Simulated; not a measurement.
This cell of MgO (space group Pm-3n) is off equilibrium:

```yaml
crystal:
  lattice:
    - [5.43060, 0.00000, 0.00000]
    - [0.00000, 5.43060, 0.00000]
    - [0.00000, 0.00000, 5.43060]
  atoms:
    - { symbol: Mg, position: [0.25000, 0.00000, 0.50000] }
    - { symbol: Mg, position: [0.75000, 0.00000, 0.50000] }
    - { symbol: Mg, position: [0.50000, 0.75000, 0.00000] }
    - { symbol: Mg, position: [0.50000, 0.25000, 0.00000] }
    - { symbol: Mg, position: [0.00000, 0.50000, 0.75000] }
    - { symbol: Mg, position: [0.00000, 0.50000, 0.25000] }
    - { symbol: O, position: [0.25000, 0.50000, 0.00000] }
    - { symbol: O, position: [0.75000, 0.50000, 0.00000] }
    - { symbol: O, position: [0.00000, 0.75000, 0.50000] }
    - { symbol: O, position: [0.00000, 0.25000, 0.50000] }
    - { symbol: O, position: [0.50000, 0.00000, 0.75000] }
    - { symbol: O, position: [0.50000, 0.00000, 0.25000] }
```

Method: PBEsol (plane waves to 420 eV, PAW, scalar-relativistic). k mesh 5×5×5 (Γ-centred), Fermi-Dirac smearing 0.05 eV. E stands for the smeared free energy. Compression counts positive. MgO was relaxed with its symmetry unable to fall. This structure of MgO comes from the Materials Project and wasn't matched to a measured cell, so whether it has been observed is unchecked; the measured ambient cells at hand have space group No. 225.

### Question
Give the stress tensor in GPa and the pressure.

### Answer
```
   10.0      0.0      0.0
    0.0     10.0      0.0
    0.0      0.0     10.0
```
The pressure, a third of the trace, is 10.0 GPa.

### Question
It is the relaxed cell scaled evenly to V/V₀ = 0.917, atoms relaxed where free. What is its energy relative to the relaxed cell?

### Answer
35.3 meV/atom.

(Under strain, the slope of the energy per volume gives the stress and its curvature an elastic modulus.)
